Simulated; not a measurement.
Li₂ZnO₂: competing structures

All numbers below come from DFT PBE, scalar-relativistic, plane waves, PAW. All cells share a 420 eV cutoff and Γ-centred k meshes spaced at most about 0.3 Å⁻¹ (about 0.25 or finer for metals, 2π included). No spin polarisation.

Formation energies are uncorrected and refer to the elements' standard structures at the same level (O₂ as a molecule).

All energies are static (0 K, no zero-point motion). Larger cells and other orderings weren't all tried, so the list isn't exhaustive. Weakly bound directions are ill-defined at this level, which has no dispersion term (Cmmm), and this can change margins and order among such cells. Kohn–Sham gaps at this level usually fall short of measured ones. 

Invented guesses were relaxed alike, and ends that match in structure were merged. ΔE counts from the first row. Coordination counts O atoms around Li and Zn (those within 1.25 times the shortest such distance or 1.15 times the sum of covalent radii, 1.27 where that leaves under three; a plus sign parts nearer from farther groups; the shortest distance is added where it exceeds 1.18 times the sum of covalent radii; a slash parts the counts of unlike sites). The ends were matched against large subsets of the Crystallography Open Database and the Materials Project, so a missing match doesn't prove that a structure is unreported.

| # | reached from | type and space group | atoms | Å³/atom | coordination | ΔE (meV/atom) | gap on mesh (eV) | in databases | checks |
| --- | --- | --- | --- | --- | --- | --- | --- | --- | --- |
| 1 | Nd2SeO2 type (P-3m1) | P-3m1 (No. 164) | 5 | 9.0 | Li 4, Zn 6 | 0 | 2.93 | no match | no imaginary mode on a 3×3×1 q mesh |
| 2 | a relaxed cell, shaken at random and relaxed again | Cm (No. 8) | 10 | 11.6 | Li 3/4, Zn 3/2+2 | 10 | 1.86 | no match | - |
| 3 | LiNd2Si2 type (P4/mbm) | P4/mbm (No. 127) | 10 | 9.2 | Li 2+4, Zn 4 | 271 | 0.06 | no match | - |
| 4 | CdN2Cl2 type (Cmmm) | Cmmm (No. 65) | 5 | 13.7 | Li 4, Zn 2 | 393 | 1.10 | no match | - |
| 5 | CeMg2Si2 type (P4/mmm) | P4/mmm (No. 123) | 5 | 8.9 | Li 4, Zn 8 from 2.4 Å | 609 | 0.31 | no match | - |
| 6 | random cell | Pn-3m (No. 224) | 10 | 10.3 | Li 6 from 2.3 Å, Zn 4 | 692 | 1.27 | no match | - |
| 7 | random cell | P4/mmm (No. 123) | 5 | 18.3 | Li 2/8 from 3.1 Å, Zn 2 | 722 | 1.36 | no match | - |
| 8 | random cell | P4/mmm (No. 123) | 5 | 13.0 | Li 1, Zn 2+8+8 from 4.0 Å | 1555 | 0.00 | no match | - |

The lowest: Space group P-3m1 (No. 164), trigonal, a = 3.160 Å, c = 5.178 Å. Around Li lie 3 O at 1.93 Å, 1 O at 2.07 Å, 3 Li at 2.33 Å and 3 Zn at 2.61 Å; around Zn lie 6 O at 2.21 Å and 6 Li at 2.61 Å; around O lie 3 Li at 1.93 Å, 1 Li at 2.07 Å and 3 Zn at 2.21 Å. Its energy over the elements is −1.626 eV/atom. A negative formation energy is needed for stability but isn't enough: competing phases decide. An observed structure of this formula, if there is one, may be missing.

```
Li Zn O
1.0
     3.15972    0.00000    0.00000
    -1.57986    2.73640    0.00000
     0.00000    0.00000    5.17794
Li Zn O
2 1 2
Cartesian
  1.5799 0.9121 3.3165
  0.0000 1.8243 1.8615
  0.0000 0.0000 0.0000
  1.5799 0.9121 1.2462
  0.0000 1.8243 3.9318
```

The second: Space group Cm (No. 8), monoclinic, a = 7.414 Å, b = 6.345 Å, c = 5.280 Å, β = 110.6°. Li on a site of symmetry 1 is surrounded by 4 O at 1.93–2.02 Å, 2 Li at 2.47–2.55 Å and 2 Zn at 2.50–2.56 Å; Li on a site of symmetry m is surrounded by 4 O at 1.91–2.09 Å, 4 Li at 2.47–2.55 Å and 1 Zn at 2.51 Å; Zn on its first site is surrounded by 2 O at 1.87–1.92 Å, 2 O at 2.16 Å and 5 Li at 2.50–2.65 Å; O on a site of symmetry 1 is surrounded by 1 Zn at 1.95 Å, 4 Li at 1.99–2.09 Å and 1 Zn at 2.16 Å; 4 more sites not described. Counting O atoms around Li and Zn, the first has Li 4, Zn 6 and the second has Li 3/4, Zn 3/2+2. Shaken at random and relaxed again, row 1 came back. Shaken at random and relaxed again, row 6 falls into row 2, 0.68 eV/atom lower, so it is a saddle point or a shallow minimum. Cells without such a test can be saddle points. Some candidate types were left out of the draw beforehand, so a known form may be missing.
